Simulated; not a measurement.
## FrF in the rocksalt structure

The computed numbers are results of PBEsol, scalar-relativistic (no spin polarisation) in a plane-wave PAW code at 600 eV, 8×8×8 k-mesh, Gaussian smearing of 0.05 eV; PAW files: the program's generated set soft_2.

```
Fr F
1.0
     0.00000    3.09440    3.09440
     3.09440    0.00000    3.09440
     3.09440    3.09440    0.00000
Fr F
1 1
Direct
  0.50000 0.50000 0.50000
  0.00000 0.00000 0.00000
```

The start was a prototype's sites filled with these elements, not a measured cell.

At this volume the pressure is -0.97 GPa; it isn't quite the equilibrium of this level of theory.

| Quantity | Value |
| --- | --- |
| Space group | Fm-3m (No. 225) |
| Volume | 29.63 Å³/atom |

Q: What does PBEsol give for the band gap?

A: 4.28 eV.

Within 0.6 eV of the edges the projected states are 92 % F 2p at the top of the valence band and 86 % Fr 7s at the bottom of the conduction band. The lowest excitation takes an electron from F back to Fr, as in ionic insulators.

Formal charges Fr⁺, F⁻ balance and leave closed shells on every ion, so a band insulator is expected, and the gap is 4.28 eV.

Kohn–Sham gaps of semilocal functionals lie under measured ones, often by a third or more. Spin–orbit coupling, which matters for such heavy elements, is left out.

Run time: the PBEsol single point behind this (2 atoms in its input) took 7.7 s of wall time on 4 threads (processor not recorded). The command was `dft run input.yaml --threads 4 --pin off --max-ram 4096MiB --backend cpu --events-out ev --progress --plain --runs-dir out`. The program was a development build.
